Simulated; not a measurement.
Replacing Te in AcTe3

Level of theory: DFT, LDA, scalar-relativistic, spin polarisation where moments were expected; plane waves to 600 eV with PAW datasets, Gaussian smearing of 0.05 eV.

AcTe3 was relaxed to zero pressure in the ReO3-type structure, built from a prototype.

The structure is cubic, space group Pm-3m (No. 221). The conventional cell has a = 6.271 Å, b = 6.271 Å, c = 6.271 Å, α = 90.00°, β = 90.00°, γ = 90.00°. Ac (site symmetry m-3m) is surrounded by 6 Te at 3.14 Å. Te (site symmetry 4/mmm) has 2 Ac at 3.14 Å as nearest neighbours. Neighbours are those within 15 % of a site's shortest distance, so a longer bond may be listed from one end only.

Results for AcTe3: a (Å) 6.271, V (Å³/atom) 61.64, shortest unlike bond (Å) 3.14, gap (eV) metal, B0 (GPa) 18, E_f (eV/atom) 0.04.

Problem. All Te is replaced by I and the cell relaxed again in the same space group. What comes out?

Solution. AcI3: a (Å) 6.355, V (Å³/atom) 64.16, shortest unlike bond (Å) 3.18, gap (eV) 2.88, B0 (GPa) 22, E_f (eV/atom) -1.34.

The volume changes by +4.1 %, or +1.3 % in mean length, and the shortest unlike bond by 0.04 Å. The bulk modulus goes from 18.3 to 21.6 GPa. The formation energy moves by -1.38 eV/atom, so AcI3 lies below its elements and the other above them.

Whether AcTe3 and AcI3 form in this structure isn't claimed. Spin–orbit coupling is left out, which matters for the heaviest elements here. All functionals run on datasets generated with PBE. In AcTe3 the metal gives fewer electrons than the anions want; such holes in the anion p band tend to pair the anions or to polarise, which a symmetric cell run without spin polarisation may not show, so these metals and their energies are less sure. Gaps are (generalised) Kohn–Sham gaps. E_f is the formation energy from the elements run alike, at 0 K, without zero-point energy or dispersion between the molecules, chains or layers of the solid elements; it is good to about 0.01 eV/atom as a calculation.

All runs used the PAW datasets of the set soft_2.

Time and hardware: 10 of the runs behind this (LDA single point; inputs of 4 atoms) needed 8.2 to 60 s of wall time each (median 17 s), on 4 threads of Arm Neoverse N1. Launch command: `dft run input.yaml --threads 4 --pin off --max-ram 4096MiB --backend cpu --events-out ev --progress --plain --runs-dir out`. The hosts were shared, and the program was a development build.
